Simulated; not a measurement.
Data:

NiBr$_{2}$:
```cif
data_Br4Ni2
_chemical_formula_sum 'Ni2 Br4'
_space_group_name_H-M_alt 'P 1'
_space_group_IT_number 1
_cell_length_a 12.39210
_cell_length_b 12.39210
_cell_length_c 12.39210
_cell_angle_alpha 16.737
_cell_angle_beta 16.737
_cell_angle_gamma 16.737
loop_
_space_group_symop_operation_xyz
  'x, y, z'
loop_
_atom_site_label
_atom_site_type_symbol
_atom_site_fract_x
_atom_site_fract_y
_atom_site_fract_z
_atom_site_occupancy
Ni1 Ni 0.00000 0.00000 0.00000 1
Br1 Br 0.87094 0.87094 0.87094 1
Br2 Br 0.62906 0.62906 0.62906 1
Ni2 Ni 0.50000 0.50000 0.50000 1
Br3 Br 0.37094 0.37094 0.37094 1
Br4 Br 0.12906 0.12906 0.12906 1
```
The run is spin-polarised.

This is the PBEsol-relaxed structure.

### Question
All from PBEsol (plane waves, PAW), unless another level is named. Estimate the magnetic order.

### Answer
antiferromagnetic.

Space group R-3m. The workflow started from a Materials Project entry (that database holds measured and hypothetical structures alike); the Crystallography Open Database files this formula in space group No. 166, but the cells were not matched. Whether it is the stable phase at ambient conditions was not checked. The cell was relaxed with PBEsol under the symmetry of its start, as lowered by the spin order; its stability against distortions is not shown here. Spin order of the final state: antiferromagnetic, chosen from 4 collinear starts compared on coarse meshes (ties went to the first, and starts can fall back to one state), not a proven ground state. No Hubbard U is applied. A crystal of weakly bound layers computed without a dispersion correction: the cell and the soft elastic constants depend strongly on that.

Potentials: the later of the program's two PAW sets.
